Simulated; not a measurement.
AlN:
```cif
data_Al4N4
_chemical_formula_sum 'Al4 N4'
_space_group_name_H-M_alt 'F-43m'
_space_group_IT_number 216
_space_group_name_Hall 'F -4 2 3'
_cell_length_a 4.37715
_cell_length_b 4.37715
_cell_length_c 4.37715
_cell_angle_alpha 90.000
_cell_angle_beta 90.000
_cell_angle_gamma 90.000
loop_
_atom_site_label
_atom_site_type_symbol
_atom_site_symmetry_multiplicity
_atom_site_Wyckoff_symbol
_atom_site_fract_x
_atom_site_fract_y
_atom_site_fract_z
_atom_site_occupancy
Al1 Al 4 a 0.00000 0.00000 0.00000 1
N1 N 4 d 0.75000 0.75000 0.75000 1
```
(The calculation used a cell of 2 atoms; values per cell refer to that cell.)

Relaxed with PBEsol.

**Question.** Which orbitals make up the states near the band edges in PBEsol in a plane-wave PAW code?

**Answer.** Top 1 eV of the valence band: N 2p 90 %, Al 3p 8 %. Bottom 1 eV of the conduction band: Al 3p 61 %, N 2s 17 %, N 2p 7 %, outside the projected shells 14 %. Projections are on Löwdin-orthogonalised atomic valence shells; empty p or d shells of many metals are not among them.

**Question.** Tabulate the density of states.

**Answer.** States/eV per cell of 2 atoms, in 0.25 eV bins, energy from the valence-band maximum.

```
E (eV)  total  N 2p  Al 3p  Al 3s
------  -----  ----  -----  -----
-7.85    0.00  0.00   0.00   0.00
-7.60    0.00  0.00   0.00   0.00
-7.35    0.00  0.00   0.00   0.00
-7.10    0.00  0.00   0.00   0.00
-6.85    0.00  0.00   0.00   0.00
-6.60    0.00  0.00   0.00   0.00
-6.35    0.00  0.00   0.00   0.00
-6.10    0.00  0.00   0.00   0.00
-5.85    0.06  0.03   0.01   0.01
-5.60    0.26  0.15   0.06   0.04
-5.35    0.41  0.24   0.10   0.06
-5.10    0.56  0.33   0.13   0.08
-4.85    0.87  0.54   0.17   0.13
-4.60    1.84  1.19   0.29   0.28
-4.35    1.55  1.01   0.23   0.23
-4.10    0.67  0.44   0.09   0.09
-3.85    0.37  0.23   0.05   0.04
-3.60    0.42  0.28   0.07   0.04
-3.35    0.69  0.48   0.12   0.05
-3.10    0.72  0.51   0.12   0.06
-2.85    0.76  0.55   0.12   0.06
-2.60    0.80  0.59   0.12   0.06
-2.35    0.94  0.70   0.16   0.06
-2.10    1.08  0.82   0.18   0.05
-1.85    1.43  1.11   0.24   0.05
-1.60    1.63  1.30   0.26   0.04
-1.35    1.67  1.37   0.24   0.04
-1.10    1.70  1.44   0.21   0.03
-0.85    1.79  1.55   0.19   0.02
-0.60    1.90  1.70   0.15   0.01
-0.35    1.25  1.16   0.07   0.01
-0.10    0.63  0.60   0.02   0.00
0.15     0.00  0.00   0.00   0.00
0.40     0.00  0.00   0.00   0.00
0.65     0.00  0.00   0.00   0.00
0.90     0.00  0.00   0.00   0.00
1.15     0.00  0.00   0.00   0.00
1.40     0.00  0.00   0.00   0.00
1.65     0.00  0.00   0.00   0.00
1.90     0.00  0.00   0.00   0.00
2.15     0.00  0.00   0.00   0.00
2.40     0.00  0.00   0.00   0.00
2.65     0.00  0.00   0.00   0.00
2.90     0.00  0.00   0.00   0.00
3.15     0.00  0.00   0.00   0.00
3.40     0.04  0.00   0.02   0.00
3.65     0.07  0.00   0.05   0.00
3.90     0.11  0.01   0.06   0.00
4.15     0.14  0.01   0.08   0.00
4.40     0.18  0.02   0.10   0.01
4.65     0.23  0.03   0.12   0.01
4.90     0.28  0.04   0.14   0.01
5.15     0.34  0.05   0.17   0.01
5.40     0.41  0.07   0.20   0.02
5.65     0.52  0.10   0.25   0.02
5.90     0.70  0.15   0.34   0.02
6.15     0.81  0.18   0.39   0.03
6.40     0.76  0.17   0.36   0.03
6.65     0.73  0.16   0.34   0.03
6.90     0.73  0.16   0.33   0.04
7.15     0.72  0.15   0.32   0.05
7.40     0.72  0.14   0.32   0.07
7.65     0.49  0.10   0.22   0.04
7.90     0.01  0.00   0.00   0.00
```

The PBEsol relaxation kept the symmetry of its start.

Potentials: the earlier of the program's two PAW sets. The files were generated under PBE; for other functionals the program regenerates the frozen cores, and for LDA and PBEsol the local potential too.
